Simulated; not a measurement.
NaCl:
```
NaCl
1.0
    0.00000     2.82604     2.82604
    2.82604     0.00000     2.82604
    2.82604     2.82604     0.00000
Na Cl
1 1
Direct
  0.00000   0.00000   0.00000
  0.50000   0.50000   0.50000
```

Relaxed with HSE06 in a plane-wave PAW code. Indices refer to the conventional cell of Fm-3m, a = b = c = 5.6521 Å, α = β = γ = 90.00°.

### Question
Simulate the powder diffraction pattern (Co Kα, λ = 1.79026 Å; lines above 1 %) up to 2θ = 90°.

### Answer
Simulated powder pattern, Co Kα, λ = 1.79026 Å (kinematic, ideal powder, no thermal factors, no anomalous dispersion; the 30 strongest lines at most, above 1 %, up to 2θ = 90°):

```csv
2θ (°),d (Å),I/Imax (%),hkl
31.84,3.263,8.2,(111)
36.93,2.826,100,(200)
53.22,1.998,64,(220)
63.37,1.704,1.9,(311)
66.54,1.632,21,(222)
78.62,1.413,9.4,(400)
87.31,1.297,1.1,(331)
```

Symmetry was held in the HSE06 relaxation.

Potentials: the earlier of the program's two PAW sets. The files were generated under PBE; for other functionals the program regenerates the frozen cores, and for LDA and PBEsol the local potential too.
